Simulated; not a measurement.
MgO (rock salt, Fm-3m) at seven volumes, plane-wave PAW PBE, scaled uniformly. One row is withheld.

```
V (Å³/atom)  P (GPa)  gap on the k-mesh (eV)
-----------  -------  ----------------------
8.757          17.03                    5.40
9.046              ?                       ?
9.334           4.81                    4.75
9.623          -0.02                    4.46
9.912          -4.17                    4.19
10.200         -7.72                    3.94
10.489        -10.78                    3.70
```

Q: Fit the shown pressures and predict the withheld one.

A: P = (3/2)B₀(x^(7/2) − x^(5/2))[1 + (3/4)(B′ − 4)(x − 1)] with x = (V₀/V)^(2/3). Least squares on the six rows gives V₀ = 9.622 Å³/atom, B₀ = 149 GPa, B′ = 4.11. At V = 9.046, x = 1.0420 and P = 10.44 GPa. The run itself gave 10.44 GPa.

Q: Do the same for the gap.

A: A parabola in y = ln(V/V₀) gives E_g = 4.46 + (-9.4)y + (6)y² eV; at y = -0.0617 that is 5.06 eV. The run gave 5.06 eV.

The PBE relaxation kept the symmetry of its start.

Potentials: the later of the program's two PAW sets.
